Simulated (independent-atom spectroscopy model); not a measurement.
# X-ray reflectivity of WO₃ / GaAs

Model calculation of the specular X-ray reflectivity by Parratt recursion with Névot-Croce roughness and Henke factors; no beam divergence or background; θ is the grazing angle of incidence, not 2θ. Photon energy 8047.8 eV; layers from the top.

```
layer  density (g/cm³)  thickness (nm)  roughness of its top (nm)
  WO₃             6.81            2.21                       0.29
 GaAs             5.32       substrate                       0.26
```

(θ (°), log₁₀ R): (0.100, -0.01), (0.150, -0.02), (0.200, -0.04), (0.250, -0.05), (0.300, -0.12), (0.350, -0.87), (0.400, -1.25), (0.450, -1.52), (0.500, -1.73), (0.550, -1.91), (0.600, -2.07), (0.650, -2.21), (0.700, -2.33), (0.750, -2.45), (0.800, -2.56), (0.850, -2.67), (0.900, -2.77), (0.950, -2.86), (1.000, -2.96), (1.050, -3.05), (1.100, -3.14), (1.150, -3.23), (1.200, -3.32), (1.250, -3.41), (1.300, -3.50), (1.350, -3.60), (1.400, -3.69), (1.450, -3.78), (1.500, -3.87), (1.550, -3.96), (1.600, -4.05), (1.650, -4.15), (1.700, -4.24), (1.750, -4.33), (1.800, -4.42), (1.850, -4.50), (1.900, -4.59), (1.950, -4.66), (2.000, -4.74), (2.050, -4.80)

The reflectivity stays below one half from 0.35° on. Away from its ends the grid shows no minima deeper than 0.02 in log₁₀ R, and log₁₀ R is -4.8 at 2.05°.
